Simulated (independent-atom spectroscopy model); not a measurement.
# Ion backscattering of Cs₂LiBiBr₆

Material: Cs₂LiBiBr₆, density 4.372 g/cm³ (from a DFT-relaxed cell). Calculated for a thin film: kinematic factor at the mean atomic weight, Rutherford cross section in the laboratory frame with L'Ecuyer screening, area = atoms × cross section. Energy loss, isotope splitting and nuclear resonances are left out, resolution is ideal, and atoms about as light as the ion give no peak.

Input settings:

```yaml
task: "rbs"
elements: ["Cs", "Li", "Bi", "Br"]
counts: [2, 1, 1, 6]
density: 4.372   # g/cm^3
ion: "He"
ion_energy: 1.5   # MeV
scattering_angle: 150   # deg
```

Conditions: 1.5 MeV ⁴He ions, scattering angle 150°.

```csv
energy (keV),assignment,relative intensity,kinematic factor,cross section (b/sr)
127,Li,0.060,0.0844,0.0116
1244,Br,100.0,0.8293,3.20
1340,Cs,82.0,0.8937,7.88
1397,Bi,92.5,0.9310,17.8
```
